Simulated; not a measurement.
## AlB2-type AcSi2

Level of theory: DFT, PBE, scalar-relativistic, no spin polarisation; plane waves to 600 eV with PAW datasets, 10×10×8 k-mesh, Gaussian smearing of 0.05 eV; PAW files: the program's generated set soft_2.

```xyz
3
Lattice="4.2190 0.0000 0.0000 -2.1095 3.6538 0.0000 0.0000 0.0000 4.6113" Properties=species:S:1:pos:R:3 pbc="T T T"
Ac    0.0000    0.0000    0.0000
Si    0.0000    2.4359    2.3057
Si    2.1095    1.2179    2.3057
```

The start was a prototype's sites filled with these elements, not a measured cell.

Which orbitals carry the states at the Fermi level, and how many states are there?

Within 0.1 eV of it: Si 3p 40 %, Ac 6d 32 %, Si 3s 13 % (shares among the projected shells). The density of states at the Fermi level is about 2.4 states/eV per cell, averaged over 0.3 eV.

Density of states (tetrahedra, averaged over 0.3 eV; states/eV per cell of 3 atoms; energy in eV from the Fermi level; projections on Löwdin-orthogonalised atomic orbitals, summed over sites):

| E | total | Si 3p | Ac 6d | Ac 5f | Si 3s | Ac 7s |
| --- | --- | --- | --- | --- | --- | --- |
| -6.70 | 0.61 | 0.23 | 0.06 | 0.03 | 0.26 | 0.00 |
| -6.40 | 0.49 | 0.19 | 0.05 | 0.02 | 0.21 | 0.00 |
| -6.10 | 0.43 | 0.18 | 0.05 | 0.02 | 0.18 | 0.00 |
| -5.80 | 0.36 | 0.15 | 0.04 | 0.02 | 0.14 | 0.00 |
| -5.50 | 0.32 | 0.14 | 0.03 | 0.02 | 0.12 | 0.00 |
| -5.20 | 0.34 | 0.18 | 0.04 | 0.02 | 0.10 | 0.01 |
| -4.90 | 0.49 | 0.29 | 0.05 | 0.02 | 0.09 | 0.02 |
| -4.60 | 0.73 | 0.47 | 0.07 | 0.03 | 0.09 | 0.05 |
| -4.30 | 0.91 | 0.64 | 0.09 | 0.03 | 0.06 | 0.05 |
| -4.00 | 2.22 | 1.67 | 0.24 | 0.05 | 0.07 | 0.09 |
| -3.70 | 1.78 | 1.33 | 0.21 | 0.06 | 0.06 | 0.07 |
| -3.40 | 1.15 | 0.88 | 0.11 | 0.05 | 0.04 | 0.04 |
| -3.10 | 1.20 | 0.90 | 0.13 | 0.04 | 0.02 | 0.05 |
| -2.80 | 1.60 | 1.12 | 0.28 | 0.04 | 0.01 | 0.08 |
| -2.50 | 2.60 | 1.66 | 0.65 | 0.07 | 0.02 | 0.09 |
| -2.20 | 1.23 | 0.77 | 0.33 | 0.02 | 0.01 | 0.04 |
| -1.90 | 0.68 | 0.34 | 0.26 | 0.01 | 0.02 | 0.01 |
| -1.60 | 2.40 | 1.23 | 0.94 | 0.06 | 0.05 | 0.01 |
| -1.30 | 1.59 | 0.64 | 0.76 | 0.07 | 0.06 | 0.01 |
| -1.00 | 1.32 | 0.40 | 0.67 | 0.08 | 0.11 | 0.03 |
| -0.70 | 1.32 | 0.41 | 0.52 | 0.11 | 0.21 | 0.03 |
| -0.40 | 1.01 | 0.41 | 0.23 | 0.12 | 0.17 | 0.03 |
| -0.10 | 2.23 | 0.88 | 0.62 | 0.26 | 0.31 | 0.03 |
| 0.20 | 1.85 | 0.66 | 0.60 | 0.23 | 0.22 | 0.04 |
| 0.50 | 0.98 | 0.35 | 0.32 | 0.12 | 0.12 | 0.02 |
| 0.80 | 1.68 | 0.60 | 0.49 | 0.24 | 0.20 | 0.06 |
| 1.10 | 1.62 | 0.55 | 0.47 | 0.26 | 0.17 | 0.06 |
| 1.40 | 1.52 | 0.43 | 0.56 | 0.24 | 0.12 | 0.06 |
| 1.70 | 1.60 | 0.40 | 0.59 | 0.27 | 0.12 | 0.09 |
| 2.00 | 1.92 | 0.39 | 0.79 | 0.32 | 0.13 | 0.13 |
| 2.30 | 2.51 | 0.38 | 1.05 | 0.45 | 0.16 | 0.22 |
| 2.60 | 3.12 | 0.47 | 1.19 | 0.66 | 0.19 | 0.25 |
| 2.90 | 2.50 | 0.39 | 0.98 | 0.60 | 0.14 | 0.10 |
| 3.20 | 2.69 | 0.37 | 1.11 | 0.64 | 0.18 | 0.10 |
| 3.50 | 3.03 | 0.41 | 1.28 | 0.72 | 0.21 | 0.11 |
| 3.80 | 3.27 | 0.46 | 1.25 | 0.91 | 0.22 | 0.10 |
| 4.10 | 3.70 | 0.54 | 1.17 | 1.28 | 0.24 | 0.10 |

The calculation's cell holds 29 valence electrons, an odd number. Without magnetic order each band takes two, so one stays part-filled and the crystal must be a metal.

For elements this heavy, spin–orbit coupling would shift levels and gaps; it isn't included here. Spin polarisation wasn't tried.

Timing: a run of the PBE single point behind this (3 atoms in its input) took 20 s on 2 threads of Intel Xeon 6975P-C (Granite Rapids). Command: `dft run input.yaml --threads 2 --pin off --max-ram 3072MiB --backend cpu --events-out ev --progress --plain --runs-dir out`. The host was shared with other jobs. The program was a development build.
